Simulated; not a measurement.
GeO2 (rutile, P4_2/mnm) under volume change, plane-wave PAW r²SCAN, shape and atoms relaxed at each volume.

| V (Å³/atom) | E − E(relaxed) (meV/atom) | P (GPa) | gap on the k-mesh (eV) |
|---|---|---|---|
| 8.468 | 70.5 | 29.77 | 3.86 |
| 8.747 | 29.3 | 17.97 | 3.37 |
| 9.027 | 6.8 | 8.12 | 2.91 |
| 9.306 | 0.0 | 0.00 | 2.51 |
| 9.585 | … | … | … |
| 9.864 | … | … | … |
| 10.143 | 46.3 | -15.68 | 1.66 |

### Question
What belongs in the gaps?

### Answer

- 9.864, E − E(relaxed) (meV/atom): 22.2
- 9.864, P (GPa): -11.78
- 9.864, gap on the k-mesh (eV): 1.88
- 9.585, E − E(relaxed) (meV/atom): 6.0
- 9.585, P (GPa): -6.59
- 9.585, gap on the k-mesh (eV): 2.17

### Question
What does a third-order Birch–Murnaghan fit give for V₀, B₀ and B′?

### Answer
V₀ = 9.31 Å³/atom, B₀ = 239 GPa, B′ = 6.0.

### Question
How does the gap respond to pressure near equilibrium?

### Answer
dE_g/d ln V ≈ -12.1 eV, so dE_g/dP = −(dE_g/d ln V)/B₀ ≈ 51 meV/GPa (for the gap sampled on this mesh).

The r²SCAN relaxation kept the symmetry of its start; phonons on a q-mesh show no instability. Scalar-relativistic: spin–orbit coupling is off unless named, which matters more the heavier the elements.

Potentials: the later of the program's two PAW sets.
